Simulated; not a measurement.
## How the field gradients follow the size of the cell in Sb2Se3

Reference cell: a COD entry whose atoms were relaxed with PBE, the cell held.

Space group Pnma (No. 62); a = 11.7700, b = 3.9620, c = 11.6200 Å.

| site | Wyckoff | site symmetry | x | y | z |
| --- | --- | --- | --- | --- | --- |
| Sb1 | 4c | .m. | 0.0256 | 0.2500 | 0.3284 |
| Sb5 | 4c | .m. | 0.1488 | 0.7500 | 0.0391 |
| Se9 | 4c | .m. | 0.0554 | 0.2500 | 0.8689 |
| Se13 | 4c | .m. | 0.1289 | 0.7500 | 0.4475 |
| Se17 | 4c | .m. | 0.2152 | 0.2500 | 0.1958 |

One atom of each set is listed.

All values are calculated (DFT, PBE, plane waves and PAW, scalar-relativistic, 420 eV cutoff, Γ-centred 3×7×3 k-points, Fermi–Dirac smearing 0.02 eV), not measured.

The cell is scaled uniformly, and the ions keep their fractional positions.

```tsv
V/V₀	Sb1 V_zz (η)	Sb5 V_zz (η)	Se9 V_zz (η)	Se13 V_zz (η)	Se17 V_zz (η)
0.97	-10.77 (0.49)	-14.11 (0.02)	14.69 (0.99)	-26.0 (0.13)	7.43 (0.58)
1.00	?	?	?	?	?
1.02	-10.21 (0.50)	-13.51 (0.01)	15.63 (0.93)	-26.6 (0.12)	7.66 (0.53)
```

**Question.** Fill in the row for V/V₀ = 1.00 (V_zz in 10²¹ V/m²).

**Answer.** Sb1: -10.43 (0.50), Sb5: -13.74 (0.02), Se9: 15.27 (0.95), Se13: -26.4 (0.12), Se17: 7.57 (0.55). Logarithmic slopes d ln|V_zz|/d ln V over the series: Sb1 -1.1, Sb5 -0.9, Se9 1.2, Se13 0.5, Se17 0.6. Point charges on a uniformly scaled lattice would give −1; charge that moves in the bonds makes the difference.

The atoms aren't relaxed in the scaled cells (forces up to 0.25 eV/Å): every bond scales with the cell, where a real crystal would keep its stiff bonds nearly fixed.

Without spin–orbit coupling (the program notes it for Sb) the gradients can shift by some per cent, and by up to a factor of two, as the program warns. With these PAW files V_zz is typically within 2 to 3 % of all-electron values, but misses above 10 % occur on Sb.

Cost: 3 timed runs behind this (inputs of 20 atoms) took 3 to 9.8 min of wall time each, on 2 threads of Arm Neoverse N1. Launch command: `dft run input.yaml --threads 2 --pin off --max-ram 5120MiB --backend cpu --events-out ev --progress --plain --runs-dir out`. The hosts were shared with other jobs. The program was a development build.
